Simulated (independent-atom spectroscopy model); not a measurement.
# Photoelectron survey of Ba₂HN

Material: Ba₂HN, density 5.018 g/cm³ (from a cell in the Crystallography Open Database). Simulated survey. Each area is atoms × Dirac-Hartree-Slater cross section × dipole angular factor (unpolarised light) × TPP-2M mean free path, with flat transmission and tabulated elemental binding energies, so there are no chemical shifts. The TPP-2M gap parameter is set to 0, which shortens the paths if the solid is an insulator. At this photon energy non-dipole terms are ignored and TPP-2M is extrapolated. Listed are full shells bound by more than 14 eV, with kinetic energy above 150 eV and area above 1 % of the strongest (a doublet is listed only if both partners pass the cuts on binding and kinetic energy, and then whole if its stronger partner passes 1 %); Auger lines and the 2s levels of N, O and F are left out, and shallow levels are bands in real solids.

Conditions: photon energy 5414.7 eV, 54.7° between source and analyser.

Peaks as binding energy (eV) (assignment, relative intensity): 14.8 (Ba 5p3/2, 3.5), 17.0 (Ba 5p1/2, 2.0), 30.3 (Ba 5s, 2.6), 89.9 (Ba 4d5/2, 10.8), 92.6 (Ba 4d3/2, 7.8), 178.6 (Ba 4p3/2, 23.7), 192.0 (Ba 4p1/2, 13.2), 253.5 (Ba 4s, 13.9), 401.6 (N 1s, 2.5), 780.5 (Ba 3d5/2, 55.3), 795.7 (Ba 3d3/2, 39.8), 1063.0 (Ba 3p3/2, 100.0), 1137.0 (Ba 3p1/2, 54.7), 1293.0 (Ba 3s, 49.3).

No peak is listed for H: its lines are not excited, lie outside the range or fall under the cut.
